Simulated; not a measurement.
A starting guess for Ta2AlB2:

```yaml
crystal:
  lattice:
    - [2.93682, 0.00000, 0.00000]
    - [-1.46841, 2.54336, 0.00000]
    - [0.00000, 0.00000, 7.56880]
  atoms:
    - { symbol: Ta, position: [0.33333, 0.66667, 0.69940] }
    - { symbol: Ta, position: [0.33333, 0.66667, 0.30060] }
    - { symbol: Al, position: [0.00000, 0.00000, 0.00000] }
    - { symbol: B, position: [0.00000, 0.00000, 0.50000] }
    - { symbol: B, position: [0.66667, 0.33333, 0.50000] }
```

### Question
What pressure and largest force component does the unnamed program at the r²SCAN level (PAW) find here?

### Answer
33.2 GPa and 2.39 eV/Å.

### Question
Cell and atoms are relaxed under the start's symmetry. What changes?

### Answer
The volume grows by 10.6 % and the energy changes by -152 meV/atom; space group P-6m2. Structure at the end of this first relaxation, on a coarse k-mesh:
```yaml
crystal:
  lattice:
    - [3.09018, 0.00000, 0.00000]
    - [-1.54509, 2.67618, 0.00000]
    - [0.00000, 0.00000, 7.56327]
  atoms:
    - { symbol: Ta, position: [0.33333, 0.66667, 0.70582] }
    - { symbol: Ta, position: [0.33333, 0.66667, 0.29418] }
    - { symbol: Al, position: [0.00000, 0.00000, 0.00000] }
    - { symbol: B, position: [0.00000, 0.00000, 0.50000] }
    - { symbol: B, position: [0.66667, 0.33333, 0.50000] }
```

The start of the workflow was typed in or built on a structure type; neither database checked (COD, Materials Project) lists it. Whether it is the stable phase at ambient conditions was not checked. Symmetry was held in the r²SCAN relaxation; whether a distortion lowers the energy is not shown. The run is not spin-polarised. Scalar-relativistic: spin–orbit coupling is off unless named, which matters more the heavier the elements.

Potentials: the earlier of the program's two PAW sets. The files were generated under PBE; for other functionals the program regenerates the frozen cores, and for LDA and PBEsol the local potential too.
